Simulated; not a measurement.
## Structures of Si$_{2}$Pb: which is lowest?

Plane-wave DFT with scalar-relativistic PAW potentials, cutoff 420 eV, Γ-centred meshes chosen by cell and gap, Gaussian smearing with energies taken to zero width. Every cell was relaxed (cell and atoms) in a run of its own, within the symmetry of its start. Functional: PBE.

Relaxed structures (starts from databases or built by putting these elements on another compound's sites):
A. P4/mmm, 3 atoms in the computed cell, a = 3.058 Å, c = 7.313 Å; sites (symmetry × multiplicity) Pb 4/mmm × 1, Si 4mm × 2; start: built
B. R-3m, 3 atoms in the computed cell, a = 3.779 Å, c = 17.202 Å; sites (symmetry × multiplicity) Pb -3m × 3, Si 3m × 6; start: built
C. Cmcm, 6 atoms in the computed cell, a = 3.540 Å, b = 20.994 Å, c = 3.634 Å; sites (symmetry × multiplicity) Pb m2m × 4, Si m2m × 4 + m2m × 4; start: built

Problem. Rank them by energy. Could pressure change the order?

Solution.
| structure | group | E − E(lowest) (meV/atom) | V (Å³/atom) | gap on mesh (eV) |
| --- | --- | --- | --- | --- |
| B | R-3m | 0.0 | 23.64 | 0.00 |
| C | Cmcm | 189 | 22.51 | 0.00 |
| A | P4/mmm | 464 | 22.80 | 0.00 |

B is lowest, 189 meV/atom under C. C is denser by 1.13 Å³/atom, so pressure favours it: ΔE/ΔV, with ΔE in eV and 1 eV/Å³ = 160.2 GPa, gives about 27 GPa for equal enthalpy if both cells were rigid; at such pressures compression changes ΔV much, so this is a scale only. Other structures may lie lower than all of these, and vibrations aren't counted.

Spin-orbit coupling is left out, which matters for the bands of heavy elements. For Tl, Pb and Bi spin-orbit coupling shifts energies too.

Time and hardware: 3 timed runs behind this (PBE cell relaxation; inputs of 3 to 6 atoms) took 60 s to 2.2 min of wall time each, on 1 to 2 threads of Arm Neoverse V1 (where recorded). Launch command of the longest: `dft run input.yaml --threads 2 --pin off --max-ram 5120MiB --backend cpu --events-out ev --progress --plain --runs-dir out`. Some hosts were shared, and the program was a development build.
